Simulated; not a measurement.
input.yaml:

```yaml
crystal:
  lattice:
    - [4.1798440776, 0.0, 0.0]
    - [-2.0899220388, 3.6198511551, 0.0]
    - [0.0, 0.0, 3.3140787417]
  atoms:
    - { symbol: Pa, position: [0.0, 0.0, 0.0], spin: -0.11 }
    - { symbol: Mn, position: [0.6666666667, 0.3333333333, 0.5], spin: 0.96 }
    - { symbol: Ge, position: [0.3333333333, 0.6666666667, 0.5] }
basis:
  ecutwfc: 420
  ecutrho_ratio: 4
kpoints:
  mp_grid: { grid: [8, 8, 10] }
hamiltonian:
  xc: lda
scf:
  occupations: { method: gaussian, width: 0.05 }
output:
  forces: true
  stress: true
  eigenvalues: true
  populations: true
magnetization:
  spin_polarized: true
relax:
  f_tol: 0.01
  max_steps: 40
  cell: { stress_tol: 0.1, fix: [volume] }
```

The structure was built from a prototype; whether the compound forms in it isn't claimed.

What the program printed, in part:

```
band count auto-derived: 31 (N_el = 42.0; filled up to band 21; 26 by the electrons, moments and atoms)
Pseudopotentials: kind: paw
Pseudopotential: Pa, paw, valence charge 13, recommended cutoff 420 eV (normal), Pa.paw
Pseudopotential: Mn, paw, valence charge 15, recommended cutoff 420 eV (normal), Mn.paw
Pseudopotential: Ge, paw, valence charge 14, recommended cutoff 420 eV (normal), Ge.paw
Crystal: 3 atoms, lattice volume = 50.143 Å³
Basis set: ecut = 420 eV, 953 PW (Γ)
Bands: 31, of which v1, the nominal top of the filled ones, is band 21 counted from 1 (20 counted from 0)
Symmetry: 12 space group operations
Space group: P-6m2 (ITA 187), of the structure as read, at distance tolerance 3.7e-5 Å
Magnetic group: BNS 187.209 (UNI 1439), of the structure as read, at distance tolerance 3.7e-5 Å
k-points: 60 of 640 (time reversal used)
Initial density: superposition of atomic densities (chi_scale 0.1, normalization cell)
Starting moments: Σ|m| = 1.07 μB on 2 of 3 sites
Initial wavefunctions: pseudopotential atomic-orbital guess
Functional: x = slater, c = lda
```

```
SCF iter   1: F=—  HF=-21337.046999 eV  |F-HF|=—  |Δ(HF+E_count)|=         —  Δρ=6.22e-2 (↑4.65e-2 ↓6.22e-2)  dr2=2.58e0  dr2_m=6.74e-1  M=0.607 μB ∫|m|=1.120 μB  β_m=0.30  ethr=3.10e-3  ⟨swp⟩=4.7  Hψ=12955  notcnv=0  defer=3
Mixer restart at iter 1: flushing history
SCF iter   2: F=—  HF=-21335.875412 eV  |F-HF|=—  |Δ(HF+E_count)|=    1.17e0  Δρ=4.16e-2 (↑2.10e-2 ↓4.16e-2)  dr2=1.05e0  dr2_m=3.36e-1  M=0.644 μB ∫|m|=1.142 μB  β_m=0.42  ethr=3.10e-3  ⟨swp⟩=2.0  Hψ=6282  notcnv=0  defer=231
SCF iter   3: F=—  HF=-21336.201107 eV  |F-HF|=—  |Δ(HF+E_count)|=   3.26e-1  Δρ=2.71e-2 (↑1.52e-2 ↓2.71e-2)  dr2=8.95e-1  dr2_m=1.11e-1  M=0.670 μB ∫|m|=1.121 μB  β_m=0.71  ethr=2.50e-3  ⟨swp⟩=2.0  Hψ=4702  notcnv=0  defer=231
SCF iter   4: F=—  HF=-21336.680704 eV  |F-HF|=—  |Δ(HF+E_count)|=   4.80e-1  Δρ=7.77e-3 (↑5.88e-3 ↓7.77e-3)  dr2=1.91e-1  dr2_m=6.80e-4  M=0.710 μB ∫|m|=1.038 μB  β_m=0.82  ethr=2.13e-3  ⟨swp⟩=3.3  Hψ=6914  notcnv=0  defer=211
SCF iter   5: F=—  HF=-21336.648450 eV  |F-HF|=—  |Δ(HF+E_count)|=         —  Δρ=1.16e-2 (↑1.16e-2 ↓2.66e-3)  dr2=8.69e-2  dr2_m=1.06e-2  M=0.655 μB ∫|m|=0.906 μB  β_m=0.82  ethr=4.55e-4  ⟨swp⟩=2.3  Hψ=6190  notcnv=0  defer=183
Mixer restart at iter 5: flushing history
SCF iter   6: F=—  HF=-21336.698516 eV  |F-HF|=—  |Δ(HF+E_count)|=   5.01e-2  Δρ=7.46e-3 (↑7.46e-3 ↓3.50e-3)  dr2=3.47e-2  dr2_m=2.66e-3  M=0.701 μB ∫|m|=0.973 μB  β_m=0.67  ethr=2.07e-4  ⟨swp⟩=2.9  Hψ=7828  notcnv=0  defer=182
SCF iter   7: F=—  HF=-21336.683664 eV  |F-HF|=—  |Δ(HF+E_count)|=   1.49e-2  Δρ=3.29e-3 (↑3.29e-3 ↓2.38e-3)  dr2=2.12e-2  dr2_m=1.20e-4  M=0.681 μB ∫|m|=0.941 μB  β_m=0.76  ethr=8.27e-5  ⟨swp⟩=2.1  Hψ=7651  notcnv=0  defer=184
SCF iter   8: F=—  HF=-21336.689082 eV  |F-HF|=—  |Δ(HF+E_count)|=   5.42e-3  Δρ=9.92e-4 (↑9.92e-4 ↓8.16e-4)  dr2=1.52e-3  dr2_m=9.88e-5  M=0.698 μB ∫|m|=0.968 μB  β_m=0.88  ethr=5.05e-5  ⟨swp⟩=2.2  Hψ=5967  notcnv=0  defer=181
...
SCF 1 converged in 16 iterations: F = -21336.689277 eV  dr2 = 5.62e-8
SCF 2 converged in 9 iterations: F = -21336.690434 eV  dr2 = 1.22e-7
...
SCF iter   7: F=—  HF=-21336.690429 eV  |F-HF|=—  |Δ(HF+E_count)|=  1.82e-11  Δρ=2.69e-7 (↑2.69e-7 ↓1.09e-7)  dr2=6.26e-11  dr2_m=4.94e-12  M=0.727 μB ∫|m|=1.030 μB  β_m=0.87  ethr=1.00e-12  ⟨swp⟩=2.0  Hψ=4326  notcnv=0
SCF iter   8: F=—  HF=-21336.690429 eV  |F-HF|=—  |Δ(HF+E_count)|=  7.64e-11  Δρ=1.51e-7 (↑1.51e-7 ↓5.16e-8)  dr2=2.35e-11  dr2_m=1.34e-12  M=0.727 μB ∫|m|=1.030 μB  β_m=0.94  ethr=1.00e-12  ⟨swp⟩=1.8  Hψ=3984  notcnv=0
SCF iter   9: F=-21336.690429 eV  HF=-21336.690429 eV  |F-HF|=2.55e-11  |Δ(HF+E_count)|=  1.82e-11  Δρ=1.09e-7 (↑1.02e-7 ↓1.09e-7)  dr2=3.14e-11  dr2_m=2.13e-14  M=0.727 μB ∫|m|=1.030 μB  ethr=1.00e-12  ⟨swp⟩=3.0  Hψ=10747  notcnv=0
SCF 3 converged in 9 iterations: F = -21336.690429 eV  dr2 = 3.14e-11
```

```
SCF converged after 9 iterations
Magnetization: 0.7269 μB (21.3634 up, 20.6366 down)
Absolute magnetization: 1.0384 μB (∫|ρ↑−ρ↓|, with the PAW one-centre terms)
Per-site moments (μB) at R_I (Å): [(-0.08755, 1.20769), (0.80158, 0.99833), (-0.00514, 0.99833)]
Free energy (F): -21336.690429 eV
E sigma→0 (E₀):  -21336.687413 eV
Entropy (-TS):   -0.006031 eV (-2.010 meV/atom)
Fermi energy:    18.132005 eV
--- Forces (eV/Å), atoms counted from 1 ---
  atom   1  Pa     0.00000000     0.00000000     0.00000000
  atom   2  Mn     0.00000000     0.00000000     0.00000000
  atom   3  Ge     0.00000000     0.00000000     0.00000000
--- Stress (GPa, compression-positive) ---
        3.140094       0.000000       0.000000
        0.000000       3.140094       0.000000
        0.000000       0.000000       3.010087
  P = ⅓ Tr σ = 3.0968 GPa (30.968 kbar)
--- Band table (eV; the first three rows and the last of 120) ---
  k-point 0 ↑: bands = ["-60.1059", "-29.2860", "-29.2398", "-29.2398", "-23.3622", "-5.8627", "-5.8161", "-5.8161", "-5.7701", "-5.7701", "0.1425", "0.1425", "1.0767", "7.5707", "14.7325", "14.7325", "15.1257", "17.1470", "17.1470", "17.2341", "17.8486", "17.8486", "19.1152", "19.6706", "19.6706", "19.8649", "19.9487", "20.1627", "20.1627", "22.9266", "23.0114"]
  k-point 1 ↑: bands = ["-60.1058", "-29.2882", "-29.2396", "-29.2396", "-23.3472", "-5.8591", "-5.8187", "-5.8187", "-5.7688", "-5.7688", "0.1714", "0.1714", "0.7897", "7.8283", "14.7008", "14.7008", "15.2726", "17.1235", "17.1235", "17.4792", "17.8060", "17.8060", "18.6852", "19.6863", "19.6863", "19.9535", "19.9820", "20.2189", "20.2189", "22.2278", "23.1379"]
  k-point 2 ↑: bands = ["-60.1055", "-29.2940", "-29.2390", "-29.2390", "-23.3077", "-5.8496", "-5.8253", "-5.8253", "-5.7655", "-5.7655", "0.1273", "0.2480", "0.2480", "8.4698", "14.6164", "14.6164", "15.4420", "16.9347", "16.9347", "17.7436", "17.8117", "17.8117", "18.1857", "19.7423", "19.7423", "19.9662", "19.9904", "20.3843", "20.3843", "22.1725", "22.2228"]
  k-point 59 ↓: bands = ["-59.2513", "-28.4700", "-28.4152", "-28.4145", "-23.2357", "-5.8543", "-5.8295", "-5.8161", "-5.7776", "-5.7608", "-1.0501", "0.0003", "0.2070", "9.5016", "13.3493", "15.1627", "16.8905", "17.2005", "17.4071", "18.3507", "18.4897", "18.5477", "19.0786", "19.1715", "19.5267", "19.8124", "20.0746", "20.2476", "20.3154", "20.4343", "23.8055"]
--- Relaxed structure (2 steps of the walk, 2 accepted, 1 SCFs on fresh bases) ---
  F+E_penalty+E_count = -21336.69042860 eV   max|allowed force component| = 1.126e-16 eV/Å   (the final SCF, on the basis selected at the relaxed cell)
  cell:  # Å, volume = 50.1434 Å³
    - [4.19191, 0.00000, 0.0]
    - [-2.09595, 3.63030, 0.0]
    - [0.0, 0.0, 3.29503]
  atoms:
    - { symbol: Pa, position: [0.00000, 0.0, 0.0] }
    - { symbol: Mn, position: [0.66667, 0.33333, 0.5] }
    - { symbol: Ge, position: [0.33333, 0.66667, 0.5] }
--- Löwdin populations: 3 sites ---
  site symbol       q [e]    m [muB]
     0     Pa     13.5761    -0.1580
     1     Mn     14.4706     0.8801
     2     Ge     13.8392     0.0041
```

In short (LDA): energy lowered by 0.4 meV/atom, pressure 3.1 GPa, gap on the mesh zero (metallic), site spin moments Pa -0.09; Mn 0.80 μB.

No spin–orbit coupling, a notable omission for heavy elements. Site moments are of spin, integrated over atomic spheres.

Run times: of two timed runs behind this (inputs of 3 atoms), the shorter took 32 s of wall time and the longer 45 s, on 4 threads (processor not recorded). Among them: LDA fixed-volume relaxation, 45 s. The program was a development build.
